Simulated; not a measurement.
MgSe (rock salt)

```
MgSe
1.0
    0.00000     2.75420     2.75420
    2.75420     0.00000     2.75420
    2.75420     2.75420     0.00000
Se Mg
1 1
Direct
  0.00000   0.00000   0.00000
  0.50000   0.50000   0.50000
```

Scan: atom 1 (Se, nearest neighbour Mg at 2.754 Å; its periodic images, 3.9 Å or more away, move with it) is displaced along Cartesian x, direction (1.000, 0.000, 0.000) in Cartesian axes, by s. The other atoms stay.

These are PBE (plane waves to 420 eV, PAW, scalar-relativistic) values and carry that method's errors. k mesh 8×8×8 (Γ-centred), Fermi-Dirac smearing 0.05 eV. Energies are smeared free energies. MgSe was relaxed with its symmetry unable to fall. ΔE is measured from the undisplaced structure.

```csv
s (Å),ΔE (meV/cell)
-0.280,100.1
-0.224,59.3
-0.168,31.3
-0.112,13.2
-0.056,3.2
0.000,0.0
0.056,3.2
0.112,13.2
0.168,31.3
0.224,59.3
0.280,100.1
```

Task: What force constant k = d²E/ds² at s = 0 does the table give?

Result: 2.0 eV/Å². It is the second difference of the nearest points, corrected with the next pair.

Task: With k = 2.03 eV/Å² from the forces, is the well harmonic out to s = 0.280 Å?

Result: ½ks² = 79.5 meV/cell against the computed 100.1 meV/cell, so the well is stiffer than harmonic there.

(A displaced cell: forces are minus the slopes of the energy, force constants its curvatures, and phonons follow from these.)
